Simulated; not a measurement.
The start is a database structure of ZnAu (Materials Project). The structure is fully relaxed (lattice and positions, P = 0) with PBE (plane waves to 420 eV, PAW, scalar-relativistic). The first steps use a coarse 10×10×10 k-mesh.

Starting cell:
```
ZnAu
1.0
    3.15005     0.00000     0.00000
    0.00000     3.15005     0.00000
    0.00000     0.00000     3.15005
Zn Au
1 1
Direct
  0.50000   0.50000   0.50000
  0.00000   0.00000   0.00000
```

Problem. How much energy is released per atom?

Solution. 0.01 eV/atom.

Problem. What does it relax into? Give the structure.

Solution. 
Space group Pm-3m (No. 221); a = 3.1868 Å, b = 3.1868 Å, c = 3.1868 Å, α = 90.00°, β = 90.00°, γ = 90.00°

```tsv
atom	site	symmetry	x	y	z
Zn	1b	m-3m	0.5000	0.5000	0.5000
Au	1a	m-3m	0.0000	0.0000	0.0000
```

The space group stays Pm-3m (No. 221) (the run could not lower it); the end is CsCl type, with 2 atoms in the primitive cell. Final values are on a 15×15×15 k-mesh of the relaxed cell. No spin polarisation in the result.

The run could not lose the symmetry of its start.

All atoms sit on sites fixed by symmetry, so only the cell could relax.
